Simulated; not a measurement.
Input:

Input:
```yaml
crystal:
  lattice:
    - [2.1615823501, -8.4409644234, 0.0]
    - [2.1615823501, 8.4409644234, 0.0]
    - [0.0, 0.0, 4.2357450499]
  atoms:
    - { symbol: La, position: [0.3912452587, 0.6087547413, 0.25] }
    - { symbol: La, position: [0.6087547413, 0.3912452587, 0.75] }
    - { symbol: Ni, position: [0.8170452462, 0.1829547538, 0.75] }
    - { symbol: Ni, position: [0.1829547538, 0.8170452462, 0.25] }
    - { symbol: Ge, position: [0.750033742, 0.249966258, 0.25] }
    - { symbol: Ge, position: [0.249966258, 0.750033742, 0.75] }
    - { symbol: Ge, position: [0.9566751243, 0.0433248757, 0.75] }
    - { symbol: Ge, position: [0.0433248757, 0.9566751243, 0.25] }
kpoints:
  mp_grid: { grid: [10, 10, 10] }
hamiltonian:
  xc: r2scan
  pseudopotentials: { kind: paw }
scf:
  occupations: { method: gaussian, width: 0.05 }
relax:
  f_tol: 0.01
  max_steps: 60
  cell: { stress_tol: 0.015 }
output: { eigenvalues: true }
```

Output (shortened):

```
basis.fft_grid_basis auto: the FFT boxes are laid along the combinations [[1, 1, 0], [0, 1, 0], [0, 0, 1]] of the cell's own vectors, 4.323, 8.713 and 4.236 Å …
Pseudopotential: La, paw, valence charge 11
Pseudopotential: Ni, paw, valence charge 18
Pseudopotential: Ge, paw, valence charge 14
Functional definition: r2SCAN
Crystal: 8 atoms, lattice volume = 154.569 Å³
Basis set: ecut = 500 eV, 3915 PW (Γ), FFT grids on a1+a2, a2, a3, exchange–correlation on 128×256×128 points (64 copies of the dense FFT grid, shifted against one another)
Bands: 69, of which v1, the nominal top of the filled ones, is band 57 counted from 1 (56 counted from 0)
Symmetry: 8 space group operations
Space group: Cmcm (ITA 63), of the structure as read, at distance tolerance 5.4e-5 Å
k-points: 186 of 1000
SCF iter   1: F=—  HF=-41437.907533 eV  |F-HF|=—  |Δ(HF+E_count)|=         —  Δρ=2.74e-2  dr2=1.32e0  dr2_τ=1.21e-1  ethr=1.77e-3  ⟨swp⟩=6.3  Hψ=46520  notcnv=0  defer=92
preconditioner: auto → Kerker (q_TF=auto, 2.593 Å⁻¹)
SCF iter   2: F=—  HF=-41438.242675 eV  |F-HF|=—  |Δ(HF+E_count)|=   3.35e-1  Δρ=4.37e-2  dr2=1.98e0  dr2_τ=1.07e-2  ethr=1.16e-3  ⟨swp⟩=3.0  Hψ=19889  notcnv=0  defer=1286
SCF iter   3: F=—  HF=-41438.069785 eV  |F-HF|=—  |Δ(HF+E_count)|=   1.73e-1  Δρ=8.22e-3  dr2=1.12e-1  dr2_τ=1.19e-3  ethr=1.16e-3  ⟨swp⟩=2.1  Hψ=15161  notcnv=0  defer=1286
SCF iter   4: F=—  HF=-41438.042963 eV  |F-HF|=—  |Δ(HF+E_count)|=   2.68e-2  Δρ=6.06e-3  dr2=3.83e-2  dr2_τ=5.37e-4  ethr=9.79e-5  ⟨swp⟩=3.0  Hψ=23547  notcnv=0  defer=1295
SCF iter   5: F=—  HF=-41438.041825 eV  |F-HF|=—  |Δ(HF+E_count)|=   1.14e-3  Δρ=1.66e-3  dr2=4.99e-3  dr2_τ=1.92e-5  ethr=3.36e-5  ⟨swp⟩=2.0  Hψ=19845  notcnv=0  defer=1295
SCF iter   6: F=—  HF=-41438.041481 eV  |F-HF|=—  |Δ(HF+E_count)|=   3.44e-4  Δρ=1.15e-3  dr2=1.79e-3  dr2_τ=8.08e-6  ethr=4.37e-6  ⟨swp⟩=2.0  Hψ=20450  notcnv=0  defer=1295
SCF iter   7: F=—  HF=-41438.041550 eV  |F-HF|=—  |Δ(HF+E_count)|=   6.91e-5  Δρ=8.79e-4  dr2=1.09e-3  dr2_τ=3.67e-6  ethr=1.57e-6  ⟨swp⟩=1.1  Hψ=11561  notcnv=0  defer=1295
SCF iter   8: F=—  HF=-41438.041485 eV  |F-HF|=—  |Δ(HF+E_count)|=   6.50e-5  Δρ=1.12e-4  dr2=2.97e-5  dr2_τ=1.06e-7  ethr=9.57e-7  ⟨swp⟩=2.0  Hψ=13218  notcnv=0  defer=1295
SCF iter  12: F=-41438.041596 eV  HF=-41438.041596 eV  |F-HF|=3.87e-9  |Δ(HF+E_count)|=   5.73e-9  Δρ=2.92e-6  dr2=1.36e-8  dr2_τ=2.83e-10  ethr=8.77e-11  ⟨swp⟩=3.2  Hψ=53089  notcnv=0
SCF 1 converged in 12 iterations: F = -41438.041596 eV  dr2 = 1.36e-8
relax step   1: F+E_penalty+E_count = -41438.04159622 eV  Δ(F+E_penalty+E_count) = +0.000e0 eV  max|allowed force component| = 1.582e-2 eV/Å  Δτ_max = 0.0000 Å  P = -0.006 GPa  Ω = 154.569 Å³  (12 SCF iters, dr2 threshold 1.00e-7 eV, accepted)
Crystal: 8 atoms, lattice volume = 154.566 Å³
iter 1 solved again at ethr=4.46e-7 eV; its pass at ethr=3.10e-3 eV (dr2=5.09e-4 eV) is discarded
SCF iter   1: F=—  HF=-41438.041401 eV  |F-HF|=—  |Δ(HF+E_count)|=         —  Δρ=2.80e-4  dr2=5.05e-4  dr2_τ=2.33e-4  ethr=4.46e-7  ⟨swp⟩=2.0  Hψ=54618  notcnv=0
preconditioner: auto → Kerker (q_TF=auto, 2.593 Å⁻¹)
SCF iter   2: F=—  HF=-41438.041687 eV  |F-HF|=—  |Δ(HF+E_count)|=   2.86e-4  Δρ=1.86e-4  dr2=2.59e-4  dr2_τ=6.06e-7  ethr=4.43e-7  ⟨swp⟩=2.0  Hψ=16987  notcnv=0
SCF iter   3: F=—  HF=-41438.041722 eV  |F-HF|=—  |Δ(HF+E_count)|=   3.46e-5  Δρ=7.56e-4  dr2=6.31e-4  dr2_τ=2.26e-6  ethr=2.27e-7  ⟨swp⟩=2.0  Hψ=16040  notcnv=0  recentre
SCF iter   4: F=—  HF=-41438.041659 eV  |F-HF|=—  |Δ(HF+E_count)|=   6.23e-5  Δρ=1.11e-4  dr2=3.38e-5  dr2_τ=2.26e-7  ethr=2.27e-7  ⟨swp⟩=2.0  Hψ=21443  notcnv=0
SCF iter   5: F=—  HF=-41438.041651 eV  |F-HF|=—  |Δ(HF+E_count)|=   8.63e-6  Δρ=4.98e-5  dr2=2.70e-6  dr2_τ=4.82e-8  ethr=2.96e-8  ⟨swp⟩=2.0  Hψ=15077  notcnv=0
SCF iter   6: F=—  HF=-41438.041770 eV  |F-HF|=—  |Δ(HF+E_count)|=   1.20e-4  Δρ=1.44e-5  dr2=3.37e-7  dr2_τ=3.52e-9  ethr=2.37e-9  ⟨swp⟩=2.0  Hψ=22382  notcnv=0
SCF iter   7: F=—  HF=-41438.041770 eV  |F-HF|=—  |Δ(HF+E_count)|=   8.89e-8  Δρ=5.11e-6  dr2=4.56e-8  dr2_τ=7.97e-10  ethr=2.96e-10  ⟨swp⟩=2.0  Hψ=21898  notcnv=0
SCF iter   8: F=-41438.041770 eV  HF=-41438.041770 eV  |F-HF|=1.47e-8  |Δ(HF+E_count)|=   5.46e-9  Δρ=3.77e-6  dr2=2.01e-8  dr2_τ=1.89e-10  ethr=2.72e-11  ⟨swp⟩=9.8  Hψ=63567  notcnv=0
SCF 2 converged in 8 iterations: F = -41438.041770 eV  dr2 = 2.01e-8
relax step   2: F+E_penalty+E_count = -41438.04177048 eV  Δ(F+E_penalty+E_count) = -1.743e-4 eV  max|allowed force component| = 4.856e-3 eV/Å  Δτ_max = 0.0023 Å  P = -0.001 GPa  Ω = 154.566 Å³  energy of the carried Pulay correction = +1.599e-6 eV  (8 SCF …
Crystal: 8 atoms, lattice volume = 154.566 Å³
iter 1 solved again at ethr=5.45e-7 eV; its pass at ethr=3.10e-3 eV (dr2=6.22e-4 eV) is discarded
SCF iter   1: F=—  HF=-41438.041655 eV  |F-HF|=—  |Δ(HF+E_count)|=         —  Δρ=1.35e-5  dr2=3.01e-8  dr2_τ=8.11e-9  ethr=5.45e-7  ⟨swp⟩=3.0  Hψ=80735  notcnv=0
preconditioner: auto → Kerker (q_TF=auto, 2.593 Å⁻¹)
SCF iter   2: F=—  HF=-41438.041770 eV  |F-HF|=—  |Δ(HF+E_count)|=   1.15e-4  Δρ=9.62e-6  dr2=6.03e-8  dr2_τ=1.81e-8  ethr=2.64e-11  ⟨swp⟩=3.1  Hψ=33817  notcnv=0
SCF iter   3: F=—  HF=-41438.041770 eV  |F-HF|=—  |Δ(HF+E_count)|=   3.27e-7  Δρ=5.91e-6  dr2=1.51e-8  dr2_τ=1.06e-8  ethr=2.64e-11  ⟨swp⟩=2.0  Hψ=15939  notcnv=0
SCF iter   4: F=—  HF=-41438.041771 eV  |F-HF|=—  |Δ(HF+E_count)|=   4.24e-7  Δρ=1.96e-6  dr2=3.08e-9  dr2_τ=9.79e-10  ethr=1.32e-11  ⟨swp⟩=2.0  Hψ=15338  notcnv=0
SCF iter   5: F=—  HF=-41438.041771 eV  |F-HF|=—  |Δ(HF+E_count)|=   4.21e-8  Δρ=3.89e-7  dr2=4.36e-10  dr2_τ=2.48e-11  ethr=2.70e-12  ⟨swp⟩=2.0  Hψ=16813  notcnv=0
SCF iter   6: F=—  HF=-41438.041771 eV  |F-HF|=—  |Δ(HF+E_count)|=   1.10e-9  Δρ=8.97e-8  dr2=2.98e-11  dr2_τ=2.05e-12  ethr=1.00e-12  ⟨swp⟩=2.0  Hψ=18928  notcnv=0
SCF iter   7: F=—  HF=-41438.041771 eV  |F-HF|=—  |Δ(HF+E_count)|=  1.46e-11  Δρ=1.04e-7  dr2=1.76e-11  dr2_τ=1.73e-13  ethr=1.00e-12  ⟨swp⟩=1.1  Hψ=12845  notcnv=0
SCF iter   8: F=-41438.041771 eV  HF=-41438.041771 eV  |F-HF|=2.18e-11  |Δ(HF+E_count)|=  2.91e-11  Δρ=4.44e-8  dr2=3.23e-12  dr2_τ=2.20e-14  ethr=1.00e-12  ⟨swp⟩=4.3  Hψ=59051  notcnv=0
SCF 3 converged in 8 iterations: F = -41438.041771 eV  dr2 = 3.23e-12
relax step   3: F+E_penalty+E_count = -41438.04177097 eV  Δ(F+E_penalty+E_count) = -4.892e-7 eV  max|allowed force component| = 4.879e-3 eV/Å  Δτ_max = 0.0000 Å  P = -0.001 GPa  Ω = 154.566 Å³  stress off target by 1.14e-2 GPa  SCF on the basis re-selected at …
basis re-selected at this cell: Δ(F+E_penalty+E_count) = -4.892e-7 eV, ΔP =  0.000 GPa vs the last step
the relaxation is at rest under the 8 symmetry operations that the run kept from its start: a minimum is not shown …
SCF converged after 8 iterations
Free energy (F): -41438.041771 eV
Harris-Foulkes:  -41438.041771 eV  (|F-HF|=2.18e-11)
Internal energy: -41438.038329 eV  (E = F + TS)
E sigma→0 (E₀):  -41438.040050 eV
Entropy (-TS):   -0.003442 eV (-0.430 meV/atom)
Fermi energy:    13.223913 eV
--- Per-component energies (eV) ---
  E_band       = -1194.725526
  E_kinetic    = 1401.747948
  E_local      = -20715.533043  (includes V_loc(G=0)·N_el)
  E_nonlocal   = 3150.497926
  E_hartree    = 9154.647969
  E_xc         = -702.923700
  E_vxc        = -833.265280  (∫ρ·V_xc dr)
  E_paw        = -22304.082218  (= ΣΔE_a)
  E_vpaw       = -2556.926038  (= ΣTr[D̂ρ^β])
  E_aug_tail   = 0.000560  (compensation charges beyond the density's cutoff)
  E_vtau       = 49.456659  (kinetic-family band-sum trace: ∫τ·v_τ [+ j·A + Jᵃ·Aᵃ] dr)
  E_ewald      = -11417.587596
  E_core_change = -4.806175  (= ΣΔE_core)
  E_smearing   = -0.003442  (= −TS)
  E_closure    =  0.000000  (closes the sum)
  Σ components = -41438.041771   (vs F -41438.041771, Δ=0.00e0)
  [band-id]    e_kinetic+e_local+e_nonlocal+2·e_hartree+e_vxc+e_vpaw+e_augmentation_tail+e_vtau = -1194.725330   (vs E_band -1194.725526, Δ=1.96e-4)
--- Forces (eV/Å), atoms counted from 1 ---
  atom   1  La     0.00000000    -0.00060199     0.00000000
  atom   2  La     0.00000000     0.00060199     0.00000000
  atom   3  Ni     0.00000000     0.00362621     0.00000000
  atom   4  Ni     0.00000000    -0.00362621     0.00000000
  atom   5  Ge     0.00000000     0.00362673     0.00000000
  atom   6  Ge     0.00000000    -0.00362673     0.00000000
  atom   7  Ge     0.00000000     0.00487863     0.00000000
  atom   8  Ge     0.00000000    -0.00487863     0.00000000
  max |Σ_I F_I| component: 1.04e-17 eV/Å
--- Stress (GPa, compression-positive) ---
        0.001361       0.000000       0.000000
        0.000000       0.007227       0.000000
        0.000000       0.000000      -0.011369
  P = ⅓ Tr σ = -0.0009 GPa (-0.009 kbar)
--- Band table (eV; the first three rows and the last of 186) ---
  k-point 0: bands = ["-93.6273", "-93.6273", "-52.5726", "-52.5722", "-52.5668", "-52.5664", "-52.5324", "-52.5319", "-20.3632", "-20.3434", "-11.7746", "-11.7630", "-11.7405", "-11.6941", "-11.6816", "-11.6808", "-11.6731", "-11.6624", "-11.6542", …
  k-point 1: bands = ["-93.6273", "-93.6273", "-52.5726", "-52.5722", "-52.5668", "-52.5665", "-52.5324", "-52.5319", "-20.3609", "-20.3422", "-11.7712", "-11.7610", "-11.7434", "-11.6955", "-11.6800", "-11.6733", "-11.6726", "-11.6664", "-11.6528", …
  k-point 2: bands = ["-93.6273", "-93.6273", "-52.5726", "-52.5722", "-52.5668", "-52.5665", "-52.5323", "-52.5319", "-20.3550", "-20.3390", "-11.7614", "-11.7554", "-11.7473", "-11.6996", "-11.6777", "-11.6777", "-11.6710", "-11.6541", "-11.6512", …
  k-point 185: bands = ["-93.6273", "-93.6273", "-52.5724", "-52.5724", "-52.5668", "-52.5668", "-52.5321", "-52.5321", "-20.3351", "-20.3351", "-11.7281", "-11.7281", "-11.7253", "-11.7253", "-11.7041", "-11.7041", "-11.6645", "-11.6645", "-11.6601", …
--- Relaxed structure (2 steps of the walk, 2 accepted, 1 SCFs on fresh bases) ---
  F+E_penalty+E_count = -41438.04177097 eV   max|allowed force component| = 4.879e-3 eV/Å   (the final SCF, on the basis selected at the relaxed cell)
  cell:  # Å, volume = 154.5662 Å³
    - [2.161488139569547, -8.430173320397572, -1.5104366191052294e-19]
    - [2.161488139569547, 8.430173320397572, -1.5104366191052444e-19]
    - [-2.9597875057902485e-19, 0.0, 4.241261540021069]
  atoms:
    - { symbol: La, position: [0.39115368774966186, 0.6088463122503379, 0.25] }
    - { symbol: La, position: [0.6088463122503379, 0.39115368774966186, 0.7500000000000001] }
    - { symbol: Ni, position: [0.8170016856840796, 0.1829983143159204, 0.7500000000000001] }
    - { symbol: Ni, position: [0.1829983143159204, 0.8170016856840796, 0.25] }
    - { symbol: Ge, position: [0.7501635213957751, 0.24983647860422492, 0.25] }
    - { symbol: Ge, position: [0.24983647860422492, 0.7501635213957751, 0.7500000000000001] }
    - { symbol: Ge, position: [0.9568105149299915, 0.043189485070008526, 0.7500000000000001] }
    - { symbol: Ge, position: [0.043189485070008526, 0.9568105149299915, 0.25] }
```

Cost: around 11 core-minutes (rough) on shared cores.

The first step of the workflow began from a Materials Project structure, measured or hypothetical; the Crystallography Open Database copy checked does not list it. Its standing as an ambient phase is unchecked. The cell was relaxed with r²SCAN under the symmetry of its start; its stability against distortions is not shown here. No spin polarisation was allowed. Scalar-relativistic: spin–orbit coupling is off unless named, which matters more the heavier the elements.

Potentials: the later of the program's two PAW sets.

The program is a plane-wave DFT code.
